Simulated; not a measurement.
LaAs:
```xyz
2
Lattice="0.0000 3.0973 3.0973 3.0973 0.0000 3.0973 3.0973 3.0973 0.0000" Properties=species:S:1:pos:R:3 pbc="T T T"
La     0.0000     0.0000     0.0000
As     3.0973     3.0973     3.0973
```

Relaxed with PBE. Special points in fractions of this cell's reciprocal vectors: Γ (0.000, 0.000, 0.000); X (0.500, 0.000, 0.500); U (0.625, 0.250, 0.625); K (0.375, 0.375, 0.750); L (0.500, 0.500, 0.500); W (0.500, 0.250, 0.750).

**Question.** List the band energies nearest the Fermi level at these points for PBE (plane waves, PAW).

**Answer.** In eV from the Fermi level; about four levels below and three above (degenerate sets whole), none deeper than 8.9 eV; points with the same levels are listed once.

```csv
k,below,above
Γ,–,0.11 0.11 0.11
X,-1.13 -0.19 -0.19 -0.07,2.52 2.56 2.62 2.62
U,-1.68 -1.18 -0.95,1.29 2.47 2.47
L,-8.57 -3.10 -1.65 -1.65,2.20 2.43 2.43
W,-1.69 -1.13 -1.13,2.02 2.02 2.58 2.58
```

Space group Fm-3m (rock salt). The workflow started from a Materials Project entry (that database holds measured and hypothetical structures alike); the Crystallography Open Database files this formula in space group No. 225, but the cells were not matched. Whether it is the stable phase at ambient conditions was not checked. The PBE relaxation kept the symmetry of its start; whether a distortion lowers the energy is not shown. A small band overlap can be real or an error of a semilocal functional. Scalar-relativistic: spin–orbit coupling is off unless named, which matters more the heavier the elements.

Potentials: the earlier of the program's two PAW sets.
